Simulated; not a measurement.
Values for one crystal, relaxed and computed with r²SCAN (plane waves, PAW); other levels are named.

| Item | Result |
|---|---|
| Volume per atom | 16.27 Å³ |
| Band gap | 1.41 eV (indirect) |
| Valence-band maximum | off the standard path, at k = (0.318, -0.318, 0.370) in fractions of the reciprocal vectors |
| Formation energy from the elements (no fitted shifts) | -0.18 eV/atom |
| Smallest direct gap on the standard path | 1.56 eV |
| Conduction-band minimum | on the Γ–Z line, 62 % of the way from Γ (2 equivalent valleys) |

Task: Which compound is it?
A) SrMoO4, I4_1/a (Sr on 4a, Mo on 4b, O on 16f)
B) Cu4SiP8, I4_1/a (Si on 4a, Cu on 16f, P on 16f, P on 16f)
C) Ca3SbP, anti-perovskite
D) VBiO4, I4_1/a (V on 4a, Bi on 4b, O on 16f)

Result: B, Cu4SiP8, I4_1/a (Si on 4a, Cu on 16f, P on 16f, P on 16f)

The first step of the workflow began from a Materials Project structure, measured or hypothetical; the Crystallography Open Database copy checked does not list it. Its standing as an ambient phase is unchecked. The r²SCAN relaxation kept the symmetry of its start; whether a distortion lowers the energy is not shown. No spin polarisation was allowed. The references are the lowest solids computed at this level, not always the standard phases.

Potentials: the later of the program's two PAW sets.
